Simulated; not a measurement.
# A decomposition energy, worked out: BiSb3O

All numbers below come from DFT PBE, scalar-relativistic, plane waves, PAW. Settings: cutoff 420 eV, Γ-centred meshes spaced at most about 0.3 Å⁻¹, and about 0.25 Å⁻¹ or finer for metals (2π included), Gaussian smearing. No spin polarisation.

Energies over the elements count from the elements' standard structures at the same level (O₂ as a molecule), with no fitted energy shifts.

All energies are static (0 K, no zero-point motion). No dispersion correction is applied, so the spacing and binding between layers, chains or molecules are poorly described (Sb2O3 Pccn). Spin–orbit coupling, which can matter for Bi and Sb, is left out.

A trial structure of BiSb3O (reached from: random cell; relaxed: space group I-4m2 (No. 119), a = 6.321 Å, c = 7.114 Å) has a formation energy of -0.120 eV/atom. At its composition the lowest mixture among the elements and 16 reference phases computed alike (others may be missing) consists of these:

```json
{"phase": "Sb (solid)", "source": "element", "ΔE_f (eV/atom)": "-0.002"}
{"phase": "BiSb (R3m)", "source": "Materials Project", "ΔE_f (eV/atom)": "-0.008"}
{"phase": "Sb2O3 (Pccn)", "source": "Materials Project", "ΔE_f (eV/atom)": "-1.283"}
```

The lowest database cell of Sb (-0.002) lies slightly below the reference, hence the non-zero entry.

Problem. Write the balanced decomposition and find its energy per atom, per formula unit and per mole of formula units.

Solution. Balancing Bi, Sb and O gives 3 BiSb3O → 4 Sb + 3 BiSb + Sb2O3. The left side holds 15 atoms, and the products take 4/15 (Sb), 6/15 (BiSb) and 5/15 (Sb2O3) of them. The mixture therefore lies at 4/15 × (-0.002) + 6/15 × (-0.008) + 5/15 × (-1.283) = -0.431 eV/atom. The reaction energy is -0.431 − (-0.120) = -0.311 eV/atom. Times 5 atoms that is -1.555 eV per BiSb3O, and times 96.485 it is -150 kJ per mole of BiSb3O. Decomposition is downhill, so the trial structure is unstable against this mixture.
